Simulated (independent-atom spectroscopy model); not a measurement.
Model calculation of the angle-resolved photoelectron peak ratio of a uniform film on a substrate, with effective attenuation lengths from TPP-2M inelastic mean free paths (nominal band gaps) corrected for elastic scattering by the single-scattering albedo, Dirac-Hartree-Slater cross sections, magic-angle geometry in the dipole approximation. Angles are from the surface normal. Film VO₂ (4.56 g/cm³) on Si (2.33 g/cm³), photon energy 5414.7 eV, peaks V 2s (film) and Si 1s (substrate).

Attenuation lengths: 6.81 nm for the film peak in the film, 5.28 nm for the substrate peak in the film and 6.42 nm in the substrate.

**Question.** The model is R = R∞·[1 − exp(−d/(L_f cos θ))]/exp(−d/(L_s cos θ)), with L_f and L_s the lengths of the film and substrate peaks in the film, and R∞ = 0.2552 the ratio of the two bulk signals. How thick is the film?

| emission angle (°) | film/substrate ratio |
| --- | --- |
| 0 | 0.0161 |
| 10 | 0.0164 |
| 20 | 0.0172 |
| 30 | 0.0188 |
| 40 | 0.0214 |
| 45 | 0.0233 |
| 50 | 0.0258 |
| 55 | 0.0291 |

**Answer.** d = 0.41 nm. At normal emission 1 − exp(−d/L_f) = 0.0584 and exp(−d/L_s) = 0.925, which gives R ≈ 0.0161.
